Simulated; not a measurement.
With r²SCAN in a plane-wave PAW code, CoLi$_{5}$Nb$_{5}$O$_{18}$Ti in the trigonal phase (P3; Pearson symbol hP30) relaxes to a = 5.127 Å, c = 13.847 Å. Against the elements it lies at -2.70 eV/atom, with no fitted shifts.

It is gapped at this level: 1.54 eV (indirect). Electrons at the band edge weigh 3.4, 3.4, 9.7 mₑ (principal values). The magnetic state found is ferromagnetic. The net moment is 0.10 μB per atom.

Bader charges are Co +1.40, Li +0.91, Nb +2.83 to +2.90, O -1.27 to -1.23, Ti +2.32 e.

The start of the workflow was typed in or built on a structure type; neither database checked (COD, Materials Project) lists it. Its standing as an ambient phase is unchecked. The cell was relaxed with r²SCAN under the symmetry of its start; its stability against distortions is not shown here. Magnetic state: ferromagnetic, the only order run, not a proven ground state. Other orbital occupations within this spin state were not tried. No Hubbard U is applied. The references are the lowest solids computed at this level, not always the standard phases (solids in place of the gases). Scalar-relativistic: spin–orbit coupling is off unless named, which matters more the heavier the elements.

Potentials: the later of the program's two PAW sets.
